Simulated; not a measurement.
FeBiO$_{3}$:
```
CELL_PARAMETERS angstrom
      5.20194     0.00000     0.00000
      0.00000     5.20194     0.00000
      0.00000     0.00000     4.76704
ATOMIC_POSITIONS crystal
  Fe 0.00000 0.00000 0.47479
  Fe 0.50000 0.50000 0.47479
  Bi 0.00000 0.50000 0.04074
  Bi 0.50000 0.00000 0.04074
  O  0.50000 0.50000 0.85956
  O  0.00000 0.00000 0.85956
  O  0.25000 0.75000 0.33346
  O  0.25000 0.25000 0.33346
  O  0.75000 0.25000 0.33346
  O  0.75000 0.75000 0.33346
```
The run started spin-polarised and ended antiferromagnetic, with the two Fe moments opposite (C-type).

Relaxed with PBEsol. Independent-particle spectrum: no excitons, no local fields, no scissors shift; 0.1 eV broadening on a 5×5×5 k-mesh, coarse enough that the fine structure may depend on the mesh; ε₁ of the summed bands alone.

### Question
Tabulate the dielectric function from the unnamed program at the PBEsol level (PAW).

### Answer


```csv
E (eV),ε₁ xx,ε₂ xx,ε₁ zz,ε₂ zz
0.0,10.59,0.00,8.55,0.00
0.5,10.98,0.00,8.78,0.00
1.0,12.95,0.46,9.80,0.08
1.5,14.14,7.19,12.30,2.21
2.0,9.81,7.16,6.71,6.47
2.5,8.96,10.10,7.69,4.80
3.0,6.69,6.72,8.06,4.06
3.5,6.46,5.76,8.19,5.24
4.0,6.81,5.96,5.08,8.82
4.5,4.33,7.92,3.85,6.03
5.0,4.40,8.08,1.68,9.40
5.5,2.20,9.46,1.53,4.68
6.0,-0.35,9.07,2.44,6.83
6.5,-1.22,7.91,1.61,5.98
7.0,-2.62,4.26,0.85,5.35
7.5,-1.16,3.78,-0.29,5.60
8.0,-1.29,3.21,-1.12,3.81
8.5,-0.74,2.26,-0.58,2.63
9.0,-0.32,2.67,-0.32,2.01
9.5,-1.07,1.78,0.50,1.91
10.0,-0.13,1.39,1.80,2.40
10.5,0.12,1.48,1.19,3.13
11.0,0.60,1.28,-0.33,3.27
11.5,0.83,1.97,-0.19,2.71
12.0,0.53,1.64,0.35,1.80
```

With all bands, ε∞ without local fields is 10.8 (xx = yy), 8.81 (zz). DFPT, with local fields, gives 10.7 (xx = yy), 8.48 (zz).

Space group P4mm. The workflow started from a Materials Project entry (that database holds measured and hypothetical structures alike); the Crystallography Open Database copy checked does not list it. It is not the phase usual at ambient conditions (space group No. 161). The cell was relaxed with PBEsol under the symmetry of its start, as lowered by the spin order; whether a distortion lowers the energy is not shown. Spin order of the final state: antiferromagnetic, chosen from 5 collinear starts compared on coarse meshes (ties went to the first, and starts can fall back to one state), not a proven ground state. No Hubbard U is applied. Spin–orbit coupling is left out wherever it is not named.

Potentials: the later of the program's two PAW sets.
